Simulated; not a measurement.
Relaxed-ion elastic tensor of Ca3AsN (anti-perovskite, Pm-3m) in GPa (Voigt order), LDA (plane waves, PAW); density 3.47 g/cm³, 20.03 Å³ per atom.

```
 168  24.1  24.1   0.0   0.0   0.0
24.1   168  24.1   0.0   0.0   0.0
24.1  24.1   168   0.0   0.0   0.0
 0.0   0.0   0.0  52.4   0.0   0.0
 0.0   0.0   0.0   0.0  52.4   0.0
 0.0   0.0   0.0   0.0   0.0  52.4
```

### Question
Is the crystal mechanically stable?

### Answer
Yes: the smallest eigenvalue of C is 52.4 GPa.

### Question
Work out the Voigt, Reuss and Hill averages.

### Answer
K_V = 71.9, K_R = 71.9, K_H = 71.9; G_V = 60.2, G_R = 58.8, G_H = 59.5 GPa.

### Question
Give Young's modulus, Poisson's ratio, Pugh's ratio and the universal anisotropy index.

### Answer
E = 9KG/(3K + G) = 140 GPa; ν = 0.18; K/G = 1.21 (brittle by the Pugh limit of 1.75); A_U = 5G_V/G_R + K_V/K_R − 6 = 0.12.

### Question
Estimate the sound speeds and the Debye temperature.

### Answer
v_l = √((K + 4G/3)/ρ) = 6600 m/s, v_t = √(G/ρ) = 4140 m/s, mean 4560 m/s; Θ = (h/k)(3n/4πV)^(1/3) v_m = 500 K.

### Question
Give the Zener ratio and Young's modulus along [100], [110] and [111].

### Answer
A = 2C44/(C11 − C12) = 0.73; 1/E = S11 − 2(S11 − S12 − S44/2)Γ with Γ = 0, 1/4, 1/3 gives 162, 134, 127 GPa.

The workflow started from a Materials Project entry (that database holds measured and hypothetical structures alike); the Crystallography Open Database copy checked does not list it. COD files the formula under space group No. 62, so this cell is another polymorph or a model. Its standing as an ambient phase is unchecked. Symmetry was held in the LDA relaxation. At this level the phase is dynamically unstable (imaginary phonons).

Potentials: the later of the program's two PAW sets.
